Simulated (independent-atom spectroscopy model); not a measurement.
## Microprobe k-ratios of Ba₃In₂Cl₂O₅

Material: Ba₃In₂Cl₂O₅, density 5.885 g/cm³ (from a cell in the Crystallography Open Database). k-ratios are calculated against notional pure-element standards by Monte Carlo with 8000 tracks; absorption is included, secondary fluorescence is not, and H to Be give no line. Absorption of lines under 1 keV comes from tables that are poor there, so their k-ratios are uncertain by tens of per cent; lines near an edge of the matrix are ill-defined too.

Input settings:

```yaml
task: "epma"
elements: ["Ba", "In", "Cl", "O"]
counts: [3, 2, 2, 5]
density: 5.885   # g/cm^3
beam_energy: 10.0   # keV
take_off_angle: 52.5   # deg
```

Beam 10 keV at normal incidence, take-off angle 52.5°.

```
 line  mass share (%)  k-ratio  k / mass fraction  escaping fraction  mean depth (nm)
Ba Lα            52.0    0.453               0.87               0.96              110
In Lα            29.0    0.271               0.94               0.94              130
Cl Kα             8.9    0.101               1.13               0.91              140
 O Kα            10.1   0.0696               0.69               0.42              170
```

Run: 0.45 s of CPU time on 1 thread of Intel(R) Xeon(R) Processor @ 2.60GHz (shared host), peak memory 0.87 GiB. The time includes the standards where they had not yet been cached.
